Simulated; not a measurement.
Input, command and steps of a relaxation.

```yaml
crystal:
  lattice:
    - [-1.7533807103, 1.7533807103, 4.3012620549]
    - [1.7533807103, -1.7533807103, 4.3012620549]
    - [1.7533807103, 1.7533807103, -4.3012620549]
  atoms:
    - { symbol: Ca, position: [0.0, 0.0, 0.0] }
    - { symbol: Os, position: [0.665, 0.665, 0.0] }
    - { symbol: Os, position: [0.335, 0.335, 0.0] }
basis:
  ecutwfc: 420
kpoints:
  mp_grid: { grid: [8, 8, 8] }
hamiltonian:
  xc: pbe
scf:
  occupations: { method: gaussian, width: 0.1 }
  lower_state_search: "off"
output:
  forces: true
  stress: true
  eigenvalues: true
relax:
  adjacent_minimum: "off"
  f_tol: 0.04
  max_steps: 70
  cell: { stress_tol: 0.4 }
```

```bash
dft run input.yaml --threads 1 --pin off --max-ram 2560MiB --backend cpu --events-out ev --progress --plain --runs-dir out
```

Computed with DFT PBE, scalar-relativistic, plane waves, PAW.

Of 23 frames 10 are shown, positions in Å and forces in eV/Å; the SCF threshold varies from step to step. Steps run on the plane waves of an earlier cell, with a Pulay correction in the pressure. The basis is chosen afresh for the last frame, the zero of the energies, and at times for earlier ones too; energy and pressure step there, also at an unchanged geometry. Here that happened at steps 11 (-34 meV/atom, 2.5 GPa), 20 (-7 meV/atom, 0.7 GPa); the frames before carry an error of that size.

```xyz
3
Lattice="-1.7534 1.7534 4.3013 1.7534 -1.7534 4.3013 1.7534 1.7534 -4.3013" Properties=species:S:1:pos:R:3:forces:R:3 pbc="T T T" step=1 free_energy_over_end_meV_per_atom=736.38 pressure_GPa=-2.43
Ca    0.0000    0.0000    0.0000    0.0000    0.0000    0.0000
Os    0.0000    0.0000    5.7207    0.0000    0.0000    1.6566
Os    0.0000    0.0000    2.8818    0.0000    0.0000   -1.6566
3
Lattice="-1.6981 1.6981 4.6078 1.6981 -1.6981 4.6078 1.6981 1.6981 -4.6078" Properties=species:S:1:pos:R:3:forces:R:3 pbc="T T T" step=3 free_energy_over_end_meV_per_atom=411.76 pressure_GPa=7.70
Ca    0.0000    0.0000    0.0000    0.0000    0.0000    0.0000
Os    0.0000    0.0000    6.4151    0.0000    0.0000    0.4616
Os    0.0000    0.0000    2.8005    0.0000    0.0000   -0.4616
3
Lattice="-1.6835 1.6835 5.2487 1.6835 -1.6835 5.2487 1.6835 1.6835 -5.2487" Properties=species:S:1:pos:R:3:forces:R:3 pbc="T T T" step=6 free_energy_over_end_meV_per_atom=170.74 pressure_GPa=-1.81
Ca    0.0000    0.0000    0.0000    0.0000    0.0000    0.0000
Os    0.0000    0.0000    7.4390    0.0000    0.0000    0.1619
Os    0.0000    0.0000    3.0583    0.0000    0.0000   -0.1619
3
Lattice="-1.6610 1.6610 5.3265 1.6610 -1.6610 5.3265 1.6610 1.6610 -5.3265" Properties=species:S:1:pos:R:3:forces:R:3 pbc="T T T" step=8 free_energy_over_end_meV_per_atom=161.81 pressure_GPa=-0.07
Ca    0.0000    0.0000    0.0000    0.0000    0.0000    0.0000
Os    0.0000    0.0000    7.5416    0.0000    0.0000    0.0542
Os    0.0000    0.0000    3.1114    0.0000    0.0000   -0.0542
3
Lattice="-1.6576 1.6576 5.3477 1.6576 -1.6576 5.3477 1.6576 1.6576 -5.3477" Properties=species:S:1:pos:R:3:forces:R:3 pbc="T T T" step=11 free_energy_over_end_meV_per_atom=127.37 pressure_GPa=2.56
Ca    0.0000    0.0000    0.0000    0.0000    0.0000    0.0000
Os    0.0000    0.0000    7.5723    0.0000    0.0000    0.0086
Os    0.0000    0.0000    3.1231    0.0000    0.0000   -0.0086
3
Lattice="-1.6333 1.6333 5.6568 1.6333 -1.6333 5.6568 1.6333 1.6333 -5.6568" Properties=species:S:1:pos:R:3:forces:R:3 pbc="T T T" step=13 free_energy_over_end_meV_per_atom=101.37 pressure_GPa=0.11
Ca    0.0000    0.0000    0.0000    0.0000    0.0000    0.0000
Os    0.0000    0.0000    8.0026    0.0000    0.0000   -0.2975
Os    0.0000    0.0000    3.3111    0.0000    0.0000    0.2975
3
Lattice="-1.4891 1.4891 6.2908 1.4891 -1.4891 6.2908 1.4891 1.4891 -6.2908" Properties=species:S:1:pos:R:3:forces:R:3 pbc="T T T" step=16 free_energy_over_end_meV_per_atom=14.75 pressure_GPa=0.51
Ca    0.0000    0.0000    0.0000    0.0000    0.0000    0.0000
Os    0.0000    0.0000    8.7368    0.0000    0.0000   -0.6452
Os    0.0000    0.0000    3.8448    0.0000    0.0000    0.6452
3
Lattice="-1.4650 1.4650 6.3739 1.4650 -1.4650 6.3739 1.4650 1.4650 -6.3739" Properties=species:S:1:pos:R:3:forces:R:3 pbc="T T T" step=18 free_energy_over_end_meV_per_atom=11.02 pressure_GPa=-0.52
Ca    0.0000    0.0000    0.0000    0.0000    0.0000    0.0000
Os    0.0000    0.0000    8.8106    0.0000    0.0000    0.4636
Os    0.0000    0.0000    3.9373    0.0000    0.0000   -0.4636
3
Lattice="-1.4735 1.4735 6.3674 1.4735 -1.4735 6.3674 1.4735 1.4735 -6.3674" Properties=species:S:1:pos:R:3:forces:R:3 pbc="T T T" step=21 free_energy_over_end_meV_per_atom=0.39 pressure_GPa=0.07
Ca    0.0000    0.0000    0.0000    0.0000    0.0000    0.0000
Os    0.0000    0.0000    8.8180    0.0000    0.0000    0.0722
Os    0.0000    0.0000    3.9167    0.0000    0.0000   -0.0722
3
Lattice="-1.4711 1.4711 6.4032 1.4711 -1.4711 6.4032 1.4711 1.4711 -6.4032" Properties=species:S:1:pos:R:3:forces:R:3 pbc="T T T" step=23 free_energy_over_end_meV_per_atom=0.00 pressure_GPa=-0.06
Ca    0.0000    0.0000    0.0000    0.0000    0.0000    0.0000
Os    0.0000    0.0000    8.8708    0.0000    0.0000    0.0003
Os    0.0000    0.0000    3.9356    0.0000    0.0000   -0.0003
```

The start puts this composition into another compound's structure type, which needn't suit it. At the end the space group is I4/mmm (tolerance 0.05 Å).

Time: 120 s on 1 thread of Arm Neoverse V1 (shared host), peak memory 0.37 GiB.

The k mesh is coarse. Spin–orbit coupling is left out, which can shift energies with elements as heavy as these.